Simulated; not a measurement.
Te as a free-standing sheet: computed properties

Te:
```
CELL_PARAMETERS angstrom
      4.20040     0.00000     0.00000
      0.00000     5.56418     0.00000
      0.00000     0.00000    30.00000
ATOMIC_POSITIONS crystal
  Te 0.00000 0.00000 0.50000
  Te 0.50000 0.34153 0.53494
  Te 0.50000 0.65847 0.46506
```
The layer is periodic in x and y and isolated along z.

Method: plane-wave PAW r²SCAN+D4. Lattice and atoms are relaxed at this level; other levels are named.

Structure:

```json
{
  "In-plane lattice": "a = 4.200 Å, b = 5.564 Å",
  "distance_between_the_outermost_nuclei": "2.10 Å"
}
```

Electronic structure:

```json
{
  "band_gap": "1.49 eV (indirect)",
  "valence_band_maximum": "at Γ",
  "conduction_band_minimum": "on the Γ–X line, 20 % of the way from Γ",
  "Ionisation potential (Kohn–Sham)": "4.97 eV",
  "Electron affinity (Kohn–Sham)": "3.47 eV",
  "Electron effective mass, in the valley on the Γ–X line, 20 % of the way from Γ": "0.30 along x, 0.53 along y (mₑ)",
  "Hole effective mass, in the valley at Γ": "0.12 along x, 0.26 along y (mₑ)",
  "Electron effective mass with spin–orbit coupling, in the valley at Γ": "0.19 along x, 0.62 along y (mₑ)",
  "Hole effective mass with spin–orbit coupling, in the valley at Γ": "0.11 along x, 0.30 along y (mₑ)",
  "Gap with spin–orbit coupling": "1.15 eV",
  "HSE06 gap on the r²SCAN+D4 cell": "1.78 eV",
  "HSE06 ionisation potential": "5.12 eV"
}
```

Space group P2/m (β-tellurene-type). The layer was typed in or built on a layer type; whether it exists free-standing was not checked. Symmetry was held in the r²SCAN+D4 relaxation; its stability against distortions is not shown here. Spin–orbit coupling is left out wherever it is not named.

Potentials: the later of the program's two PAW sets.
